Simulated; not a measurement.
A starting guess for BeMo2:

```
CELL_PARAMETERS angstrom
      0.00000     3.79060     3.79060
      3.79060     0.00000     3.79060
      3.79060     3.79060     0.00000
ATOMIC_POSITIONS crystal
  Mo 0.62500 0.62500 0.62500
  Mo 0.12500 0.62500 0.62500
  Mo 0.62500 0.12500 0.62500
  Mo 0.62500 0.62500 0.12500
  Be 0.25000 0.25000 0.25000
  Be 0.00000 0.00000 0.00000
```

Problem. What pressure does the unnamed program at the PBE level (PAW) find here?

Solution. -17.2 GPa.

Problem. Cell and atoms are relaxed under the start's symmetry. What changes?

Solution. The volume shrinks by 12.9 % and the energy changes by -142 meV/atom; space group Fd-3m. Structure at the end of this first relaxation, on a coarse k-mesh:
```
CELL_PARAMETERS angstrom
      0.00000     3.61939     3.61939
      3.61939     0.00000     3.61939
      3.61939     3.61939     0.00000
ATOMIC_POSITIONS crystal
  Mo 0.62500 0.62500 0.62500
  Mo 0.12500 0.62500 0.62500
  Mo 0.62500 0.12500 0.62500
  Mo 0.62500 0.62500 0.12500
  Be 0.25000 0.25000 0.25000
  Be 0.00000 0.00000 0.00000
```

A made-up cell: these elements were put on the sites of a structure type; neither database checked (COD, Materials Project) lists it. Its standing as an ambient phase is unchecked. The PBE relaxation kept the symmetry of its start; whether a distortion lowers the energy is not shown. The run is not spin-polarised.

Potentials: the earlier of the program's two PAW sets.
